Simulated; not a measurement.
**CmCl2 in the fluorite structure**

Computed with an electronic-structure code (plane waves, PAW, 420 eV cutoff): LDA, scalar-relativistic, collinear spin, 8×8×8 k-mesh, Gaussian smearing of 0.05 eV. The datasets are the program's generated set soft_2.

```
Cm Cl
1.0
     0.00000    3.27302    3.27302
     3.27302    0.00000    3.27302
     3.27302    3.27302    0.00000
Cm Cl
1 2
Direct
  0.00000 0.00000 0.00000
  0.25000 0.25000 0.25000
  0.75000 0.75000 0.75000
```

The structure was built from a prototype; whether the compound forms in it isn't claimed.

Magnetic state: ferromagnetic, site spin moments Cm 6.10 μB.

The cell above was scaled in volume, its shape and atoms being fixed by the lattice's symmetry. Energies are counted from the cell above.

| V (Å³/atom) | ΔE (meV/atom) | P from the stress (GPa) |
| --- | --- | --- |
| 22.440 | 7.55 | 2.71 |
| 22.908 | 1.80 | 1.28 |
| 23.375 | 0.00 | 0.00 |
| 23.843 | 1.69 | -1.12 |
| 24.310 | 6.48 | -2.13 |

Task: Do the energies and the pressures agree? Compare −ΔE/ΔV between neighbouring points (1 meV/Å³ = 0.1602 GPa) with the mean of their pressures.

Result: 
| interval (Å³/atom) | −ΔE/ΔV (GPa) | mean P (GPa) |
| --- | --- | --- |
| 22.44 to 22.91 | 2.0 | 2.0 |
| 22.91 to 23.38 | 0.6 | 0.6 |
| 23.38 to 23.84 | -0.6 | -0.6 |
| 23.84 to 24.31 | -1.6 | -1.6 |
They differ by 0.02 GPa at most.

Task: What do the two routes give for V0, B0 and B0′?

Result: A third-order Birch–Murnaghan fit of the energies: V0 = 23.37 Å³/atom, B0 = 60 GPa, B0′ = 5.0. A polynomial of P in ln V, with B = −dP/d ln V at P = 0: V0 = 23.38 Å³/atom, B0 = 60 GPa, B0′ = 5.0.

B0·V0 = 59.9 GPa × 23.37 Å³ = 8.73 eV/atom sets the scale: near the minimum ΔE ≈ ½ B0 V0 x², with x = V/V0 − 1, and a pressure of 0.6 GPa squeezes the volume by about 1 %. At the ends of the curve: x = −4.0 % predicts 7.0 meV/atom and the run gives 7.6; x = +4.0 % predicts 7.0 meV/atom and the run gives 6.5. Compression costs more and expansion less than the parabola says, since the crystal stiffens as it shrinks; B0′ measures that.

For elements this heavy, spin–orbit coupling would shift levels and gaps; it isn't included here. Site moments are of spin, integrated over atomic spheres. No antiparallel order was tried.

The open shells may stand above their lowest state. The run is a metal.

Time and hardware: 5 of the runs behind this (inputs of 3 atoms) took 5.8 to 13 s of wall time each (median 6.4 s), on 4 threads of Arm Neoverse N1. Launch command: `dft run input.yaml --threads 4 --pin off --max-ram 4096MiB --backend cpu --events-out ev --progress --plain --runs-dir out`. The hosts were shared, and the program was a development build.
